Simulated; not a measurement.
RbAlF₄ in space group P4/mmm (No. 123; Rb on 1a, Al on 1d, F on 2h, F on 2e) under volume change, plane-wave PAW r²SCAN, shape and atoms relaxed at each volume.

| V (Å³/atom) | E − E(relaxed) (meV/atom) | P (GPa) | gap on the k-mesh (eV) |
|---|---|---|---|
| 12.721 | 27.0 | 7.62 | 8.57 |
| 13.140 | 11.2 | 4.57 | 8.39 |
| 13.560 | 2.6 | 2.06 | 8.22 |
| 13.979 | 0.0 | 0.00 | 8.06 |
| 14.399 | 2.3 | -1.70 | 7.89 |
| 14.818 | 8.6 | -3.11 | 7.73 |
| 15.237 | 18.3 | -4.27 | 7.56 |

### Question
What does a third-order Birch–Murnaghan fit give for V₀, B₀ and B′?

### Answer
V₀ = 13.98 Å³/atom, B₀ = 62.5 GPa, B′ = 5.4.

### Question
How does the gap respond to pressure near equilibrium?

### Answer
dE_g/d ln V ≈ -5.6 eV, so dE_g/dP = −(dE_g/d ln V)/B₀ ≈ 89 meV/GPa (for the gap sampled on this mesh).

The workflow started from a Materials Project entry (that database holds measured and hypothetical structures alike); the Crystallography Open Database files this formula in space group No. 123, but the cells were not matched. Whether it is the stable phase at ambient conditions was not checked. The cell was relaxed with r²SCAN under the symmetry of its start; its stability against distortions is not shown here. Scalar-relativistic: spin–orbit coupling is off unless named, which matters more the heavier the elements.

Potentials: the later of the program's two PAW sets.
